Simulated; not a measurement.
A starting guess for Si2W:

```yaml
crystal:
  lattice:
    - [0.00000, 4.10716, 4.24796]
    - [2.38468, 0.00000, 4.24796]
    - [2.38468, 4.10716, 0.00000]
  atoms:
    - { symbol: Si, position: [0.66350, 0.33650, 0.66350] }
    - { symbol: Si, position: [0.33650, 0.66350, 0.33650] }
    - { symbol: Si, position: [0.58650, 0.91350, 0.58650] }
    - { symbol: Si, position: [0.91350, 0.58650, 0.91350] }
    - { symbol: W, position: [0.00000, 0.00000, 0.00000] }
    - { symbol: W, position: [0.25000, 0.25000, 0.25000] }
```

Problem. What pressure and largest force component does PBE (plane waves, PAW) find here?

Solution. -1.5 GPa and 0.22 eV/Å.

Problem. Cell and atoms are relaxed under the start's symmetry. What changes?

Solution. The volume shrinks by 1.6 % and the energy changes by -32 meV/atom; space group Fddd. Structure at the end of this first relaxation, on a coarse k-mesh:
```yaml
crystal:
  lattice:
    - [0.00000, 3.96329, 4.49951]
    - [2.29572, 0.00000, 4.49951]
    - [2.29572, 3.96329, 0.00000]
  atoms:
    - { symbol: Si, position: [0.66388, 0.33612, 0.66388] }
    - { symbol: Si, position: [0.33612, 0.66388, 0.33612] }
    - { symbol: Si, position: [0.58612, 0.91388, 0.58612] }
    - { symbol: Si, position: [0.91388, 0.58612, 0.91388] }
    - { symbol: W, position: [0.00000, 0.00000, 0.00000] }
    - { symbol: W, position: [0.25000, 0.25000, 0.25000] }
```

A made-up cell: these elements were put on the sites of a structure type; neither database checked (COD, Materials Project) lists it. It is not the phase usual at ambient conditions (space group No. 139). The PBE relaxation kept the symmetry of its start; whether a distortion lowers the energy is not shown. No spin polarisation was allowed. Spin–orbit coupling is left out wherever it is not named.

Potentials: the earlier of the program's two PAW sets.
